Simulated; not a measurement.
The relaxed structure here is a generated cell of W: the first start was made by placing the elements on the sites of a structure type, and the end was not matched to a known phase here, so it may be hypothetical. Known forms of W include space group No. 229.

One stationary structure of W. Level of theory: PBEsol (plane waves to 420 eV, PAW, scalar-relativistic).

```
CELL_PARAMETERS angstrom
      2.76034     0.00000     0.00000
     -1.38017     2.39053     0.00000
      0.00000     0.00000     9.71164
ATOMIC_POSITIONS crystal
  W  0.00000 0.00000 0.00000
  W  0.00000 0.00000 0.50000
  W  0.33333 0.66667 0.25000
  W  0.66667 0.33333 0.75000
```

Question: Determine the symmetry and give the standard cell with its independent sites.

Answer: Space group P6₃/mmc (No. 194); a = b = 2.760 Å, c = 9.712 Å, α = β = 90.00°, γ = 120.00°

```csv
atom,site,symmetry,x,y,z
W,2a,-3m.,0.0000,0.0000,0.0000
W,2c,-6m2,0.3333,0.6667,0.2500
```

This is the AFLOW prototype A_hP4_194_ac (A3', as in La).

Question: Give the shortest distances between elements (the closest pairs, up to four, under 3.6 Å).

Answer: W–W 2.76 Å.

The volume per atom is 16.02 Å³. The band gap comes out as zero (metallic). The density of states at the Fermi level comes out as about 0.91 states/eV/atom (0.05 eV Fermi–Dirac broadening, 19×19×5 k-mesh).

No spin polarisation in the result.

The run could not lose the symmetry of its start: the end is stationary, and may be a saddle point rather than a minimum.

All atoms sit on sites fixed by symmetry, so only the cell could relax.
